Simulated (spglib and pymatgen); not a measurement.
## KYTe2: a form to analyse

Space group R-3m, hexagonal axes (No. 166); a = b = 4.495 Å, c = 24.501 Å, α = β = 90.00°, γ = 120.00°

```
atom  site  symmetry       x       y       z
----  ----  --------  ------  ------  ------
K       3b       -3m  0.0000  0.0000  0.5000
Y       3a       -3m  0.0000  0.0000  0.0000
Te      6c        3m  0.0000  0.0000  0.2633
```

**Question.** Which lines does a powder of this crystal give with Cu Kα radiation (λ = 1.54184 Å)?

**Answer.** Simulated powder pattern, Cu Kα, λ = 1.54184 Å (kinematic, ideal powder, no thermal factors, no anomalous dispersion; the 30 strongest lines at most, above 1 %, up to 2θ = 90°):

```tsv
2θ (°)	d (Å)	I/Imax (%)	hkl
10.83	8.167	25	(0003)
21.76	4.084	3.0	(0006)
23.98	3.710	13	(0 1 -1 2)
27.14	3.286	100	(1 0 -1 4)
32.90	2.722	2.1	(0009)
34.46	2.603	14	(1 0 -1 7)
37.36	2.407	34	(0 1 -1 8)
40.12	2.248	37	(1 1 -2 0)
41.68	2.167	5.9	(1 1 -2 3)
44.37	2.042	4.5	(0 0 0 12)
46.10	1.969	2.6	(1 1 -2 6)
47.00	1.933	10	(0 1 -1 11)
47.28	1.922	2.1	(2 0 -2 2)
49.11	1.855	19	(0 2 -2 4)
52.82	1.733	3.1	(1 1 -2 9)
53.89	1.701	3.9	(0 2 -2 7)
54.06	1.696	3.0	(1 0 -1 13)
55.97	1.643	10	(2 0 -2 8)
56.32	1.633	2.6	(0 0 0 15)
61.34	1.511	9.9	(1 1 -2 12)
63.47	1.466	4.2	(2 0 -2 11)
65.21	1.431	16	(2 1 -3 4)
69.27	1.356	3.7	(2 1 -3 7)
71.08	1.326	9.7	(1 2 -3 8)
71.38	1.321	7.8	(1 1 -2 15)
72.89	1.298	6.1	(3 0 -3 0)
77.79	1.228	4.7	(1 2 -3 11)
78.07	1.224	3.3	(1 0 -1 19)
86.62	1.124	4.0	(2 2 -4 0)
89.48	1.095	3.6	(3 0 -3 12)+(0 3 -3 12)
```

The structure is the DFT-relaxed one (GGA, GGA+U or r2SCAN) of Materials Project entry mp-16763. By spglib and pymatgen, symprec 0.01 Å.
